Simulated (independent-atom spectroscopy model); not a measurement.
# X-ray reflectivity of AlN / TaN / CoSi₂ / SiO₂

Calculated: specular X-ray reflectivity by Parratt recursion with Névot-Croce roughness and Henke factors; no beam divergence or background; θ is the grazing angle of incidence, not 2θ. Photon energy 10000 eV; layers from the top.

```tsv
layer	density (g/cm³)	thickness (nm)	roughness of its top (nm)
AlN	2.95	50.4	0.44
TaN	13.26	6.67	0.14
CoSi₂	4.85	18	0.67
SiO₂	2.2	substrate	0.19
```

(θ (°), log₁₀ R): (0.060, 0.00), (0.070, 0.00), (0.080, 0.00), (0.090, 0.00), (0.100, 0.00), (0.110, 0.00), (0.120, -0.01), (0.130, -0.01), (0.140, -0.01), (0.150, -0.01), (0.160, -0.01), (0.170, -0.01), (0.180, -0.02), (0.190, -0.02), (0.200, -0.05), (0.210, -0.75), (0.220, -0.09), (0.230, -0.18), (0.240, -0.35), (0.250, -0.16), (0.260, -0.17), (0.270, -0.30), (0.280, -0.48), (0.290, -0.38), (0.300, -0.31), (0.310, -0.35), (0.320, -0.48), (0.330, -0.56), (0.340, -0.49), (0.350, -0.45), (0.360, -0.51), (0.370, -0.70), (0.380, -0.90), (0.390, -0.90), (0.400, -0.81), (0.410, -0.79), (0.420, -0.86), (0.430, -1.02), (0.440, -1.14), (0.450, -1.08), (0.460, -1.01), (0.470, -1.05), (0.480, -1.22), (0.490, -1.52), (0.500, -1.76), (0.510, -1.73), (0.520, -1.66), (0.530, -1.67), (0.540, -1.78), (0.550, -2.01), (0.560, -2.30), (0.570, -2.27), (0.580, -2.04), (0.590, -1.96), (0.600, -2.09), (0.610, -2.47), (0.620, -3.31), (0.630, -4.33), (0.640, -3.68), (0.650, -3.34)

The reflectivity stays below one half from 0.27° on. Away from its ends the grid shows 9 minima deeper than 0.02 in log₁₀ R, and log₁₀ R is -3.3 at 0.65°.
